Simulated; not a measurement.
**Energy ranking of TaAgS2 structures**

Method: DFT PBE, scalar-relativistic, plane waves, PAW. All cells share a 420 eV cutoff and Γ-centred k meshes spaced at most about 0.3 Å⁻¹ (about 0.25 or finer for metals, 2π included). No spin polarisation.

The zero of energy is the elements' standard structures at the same level; no fitted shifts are applied.

Temperature and zero-point effects are left out. Larger cells and other orderings weren't all tried, so the list isn't exhaustive. These runs have no spin–orbit coupling, which can matter for Ta. The reference form of S is held partly by dispersion forces, which this level lacks.

Invented guesses were relaxed alike, and ends that match in structure were merged. ΔE counts from the first row. Coordination counts S atoms around Ag and Ta (those within 1.25 times the shortest such distance or 1.15 times the sum of covalent radii; the shortest distance is added where it is long for a bond). The ends were matched against large subsets of the Crystallography Open Database and the Materials Project, so a missing match doesn't prove that a structure is unreported.

| # | reached from | type and space group | atoms | Å³/atom | coordination | ΔE (meV/atom) | gap on mesh (eV) | in databases |
| --- | --- | --- | --- | --- | --- | --- | --- | --- |
| 1 | HoNiC2 type (Amm2) | Amm2 (No. 38) | 4 | 27.7 | Ta 4, Ag 2 | 0 | 0.00 | no match |
| 2 | ordered mixture with vacancies on the cation sites of antifluorite | P-4m2 (No. 115) | 4 | 20.9 | Ta 4, Ag 4 | 103 | 0.00 | no match |
| 3 | random cell | P6/mmm (No. 191) | 4 | 24.2 | Ta 12 from 3.7 Å, Ag 6 | 2295 | 0.00 | no match |

The lowest: Space group Amm2 (No. 38), orthorhombic, a = 3.157 Å, b = 7.170 Å, c = 9.805 Å. Ta is surrounded by 4 S at 2.39 Å and 2 Ag at 2.88 Å; Ag has 2 S at 2.66 Å, 2 Ta at 2.88 Å, 2 Ag at 3.16 Å and 2 S at 3.49 Å; S has 2 Ta at 2.39 Å, 1 Ag at 2.66 Å, 3 S at 3.16–3.34 Å and 1 Ag at 3.49 Å. Its energy over the elements is −0.36 eV/atom. A negative formation energy is needed for stability but isn't enough: competing phases decide. An observed structure of this formula, if there is one, may be missing.

```cif
data_structure
_symmetry_space_group_name_H-M 'Amm2'
_symmetry_Int_Tables_number 38
_cell_length_a 3.1573
_cell_length_b 7.1704
_cell_length_c 9.8053
_cell_angle_alpha 90.000
_cell_angle_beta 90.000
_cell_angle_gamma 90.000
_cell_volume 221.98
loop_
_atom_site_label
_atom_site_type_symbol
_atom_site_symmetry_multiplicity
_atom_site_Wyckoff_symbol
_atom_site_fract_x
_atom_site_fract_y
_atom_site_fract_z
_atom_site_occupancy
Ta1 Ta 2 a 0.00000 0.50000 0.33261 1
Ag1 Ag 2 b 0.50000 0.50000 0.08650 1
S1 S 4 e 0.50000 0.76681 0.89845 1
```

The second: Space group P-4m2 (No. 115), tetragonal, a = 3.359 Å, c = 7.418 Å. Around Ta lie 4 S at 2.38 Å; Ag has 4 S at 2.63 Å; S has 2 Ta at 2.38 Å and 2 Ag at 2.63 Å. Counting S atoms around Ag and Ta, the first has Ta 4, Ag 2 and the second has Ta 4, Ag 4. Cells relaxed within their symmetry can be saddle points.

Space group P-4m2 (No. 115). a = 3.359 Å, b = 3.359 Å, c = 7.418 Å, α = 90.00°, β = 90.00°, γ = 90.00°
```csv
atom,site,symmetry,x,y,z
Ta,1a,-4m2,0.0000,0.0000,0.0000
Ag,1c,-4m2,0.5000,0.5000,0.5000
S,2g,2mm.,0.5000,0.0000,0.7721
```

Some candidate types were left out of the draw beforehand, so a known form may be missing.
